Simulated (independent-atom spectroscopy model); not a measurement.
Na₂SiBiCO₇: electron backscattering and penetration

Material: Na₂SiBiCO₇, density 3.897 g/cm³ (from a DFT-relaxed cell). Monte Carlo simulation with 6000 electron tracks, free-atom Dirac elastic cross sections and the Joy-Luo stopping power; no straggling, secondaries or channelling.

Input settings:

```yaml
task: "sem"
elements: ["Na", "Si", "Bi", "C", "O"]
counts: [2, 1, 1, 1, 7]
density: 3.897   # g/cm^3
beam_energy: [7, 30, 50]   # keV
tilt: 0   # deg
```

Beam tilt 0° from the normal.

| beam (keV) | backscatter coefficient | mean exit energy / beam energy | depth holding 99 % of tracks (nm) | median deposition depth (nm) | radius holding 90 % of exits (nm) |
| --- | --- | --- | --- | --- | --- |
| 7 | 0.29 | 0.70 | 440 | 140 | 220 |
| 30 | 0.33 | 0.71 | 4600 | 1400 | 2600 |
| 50 | 0.34 | 0.72 | 11000 | 3300 | 5800 |

Run: 1.9 s of CPU time on 1 thread of Intel(R) Xeon(R) Processor @ 2.60GHz (shared host), peak memory 0.87 GiB.
